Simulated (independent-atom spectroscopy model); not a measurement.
# RbInF₃: electron backscattering and penetration

Material: RbInF₃, density 4.323 g/cm³ (from a DFT-relaxed cell). Monte Carlo simulation with 6000 electron tracks, free-atom Dirac elastic cross sections and the Joy-Luo stopping power; no straggling, secondaries or channelling.

Input settings:

```yaml
task: "sem"
elements: ["Rb", "In", "F"]
counts: [1, 1, 3]
density: 4.323   # g/cm^3
beam_energy: [10, 20, 25]   # keV
tilt: 45   # deg
```

Beam tilt 45° from the normal.

```
beam (keV)  backscatter coefficient  mean exit energy / beam energy  depth holding 99 % of tracks (nm)  median deposition depth (nm)  radius holding 90 % of exits (nm)
        10                     0.40                            0.74                                640                           180                                400
        20                     0.44                            0.74                               2000                           570                               1200
        25                     0.43                            0.76                               2900                           850                               1700
```

Run: 1.3 s of CPU time on 1 thread of Intel(R) Xeon(R) Processor @ 2.60GHz (shared host), peak memory 0.87 GiB.
